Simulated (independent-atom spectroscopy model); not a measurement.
X-ray reflectivity of Bi₂Se₃ / Cr / GaAs

Model calculation of the specular X-ray reflectivity by Parratt recursion with Névot-Croce roughness and Henke factors; no beam divergence or background; θ is the grazing angle of incidence, not 2θ. Photon energy 8047.8 eV; layers from the top.

```
 layer  density (g/cm³)  thickness (nm)  roughness of its top (nm)
Bi₂Se₃             6.22            8.12                       0.92
    Cr             6.85            13.4                       0.46
  GaAs             5.32       substrate                       0.95
```

| θ (°) | log₁₀ R |
| --- | --- |
| 0.1 | -0.03 |
| 0.15 | -0.04 |
| 0.2 | -0.06 |
| 0.25 | -0.09 |
| 0.3 | -0.15 |
| 0.35 | -0.39 |
| 0.4 | -1.68 |
| 0.45 | -1.73 |
| 0.5 | -1.97 |
| 0.55 | -2.20 |
| 0.6 | -1.96 |
| 0.65 | -2.16 |
| 0.7 | -2.71 |
| 0.75 | -3.00 |
| 0.8 | -3.03 |
| 0.85 | -3.54 |
| 0.9 | -4.73 |
| 0.95 | -3.67 |
| 1 | -3.59 |
| 1.05 | -3.85 |
| 1.1 | -3.94 |
| 1.15 | -3.82 |
| 1.2 | -3.93 |
| 1.25 | -4.32 |
| 1.3 | -5.05 |
| 1.35 | -5.61 |
| 1.4 | -6.06 |
| 1.45 | -6.37 |
| 1.5 | -5.30 |
| 1.55 | -5.03 |
| 1.6 | -5.07 |
| 1.65 | -5.25 |
| 1.7 | -5.42 |
| 1.75 | -5.53 |
| 1.8 | -5.69 |
| 1.85 | -5.97 |
| 1.9 | -6.29 |
| 1.95 | -6.45 |
| 2 | -6.44 |
| 2.05 | -6.36 |

The reflectivity stays below one half from 0.35° on. Away from its ends the grid shows 5 minima deeper than 0.02 in log₁₀ R, and log₁₀ R is -6.4 at 2.05°.
